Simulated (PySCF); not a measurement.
A molecule has these computed properties:

* **dipole moment (r2SCAN/def2-TZVP, PySCF; gas phase, geometry B3LYP-D3(BJ)/def2-SVP)**: 0.00 D
* **mean static polarisability (r2SCAN/def2-TZVP, PySCF; gas phase, geometry B3LYP-D3(BJ)/def2-SVP)**: 87.3 bohr³
* **dipole moment (B3LYP/def2-TZVP, PySCF; gas phase, geometry B3LYP-D3(BJ)/def2-SVP)**: 0.00 D
* **orbital gap (r2SCAN/def2-TZVP, PySCF; gas phase, geometry B3LYP-D3(BJ)/def2-SVP)**: 4.02 eV
* **mean static polarisability (B3LYP/def2-TZVP, PySCF; gas phase, geometry B3LYP-D3(BJ)/def2-SVP)**: 86.9 bohr³
* **orbital gap (B3LYP/def2-TZVP, PySCF; gas phase, geometry B3LYP-D3(BJ)/def2-SVP)**: 5.34 eV
* **highest occupied level (B3LYP/def2-TZVP, PySCF; gas phase, geometry B3LYP-D3(BJ)/def2-SVP)**: -9.34 eV
* **highest occupied level (r2SCAN/def2-TZVP, PySCF; gas phase, geometry B3LYP-D3(BJ)/def2-SVP)**: -8.65 eV

Problem. To which candidate do these values belong?
A. CH5ClGeO3 (SMILES C[O][Ge]([OH])([OH])[Cl])
B. Cl4Ti (SMILES [Cl][Ti]([Cl])([Cl])[Cl])
C. H4I2N2Ti (SMILES [NH2][Ti]([NH2])([I])[I])
D. F4Ti (SMILES [F][Ti]([F])([F])[F])

Solution. B, Cl4Ti (SMILES [Cl][Ti]([Cl])([Cl])[Cl]). The others differ: H4I2N2Ti (SMILES [NH2][Ti]([NH2])([I])[I]) has orbital gap 2.89 eV (r2SCAN/def2-TZVP, PySCF) and highest occupied level -6.35 eV (r2SCAN/def2-TZVP, PySCF); CH5ClGeO3 (SMILES C[O][Ge]([OH])([OH])[Cl]) has orbital gap 5.73 eV (r2SCAN/def2-TZVP, PySCF; gas phase, geometry PBE-D3(BJ)/def2-SVP) and highest occupied level -7.27 eV (r2SCAN/def2-TZVP, PySCF; gas phase, geometry PBE-D3(BJ)/def2-SVP); F4Ti (SMILES [F][Ti]([F])([F])[F]) has mean static polarisability 30.2 bohr³ (r2SCAN/def2-TZVP, PySCF) and orbital gap 6.99 eV (r2SCAN/def2-TZVP, PySCF).
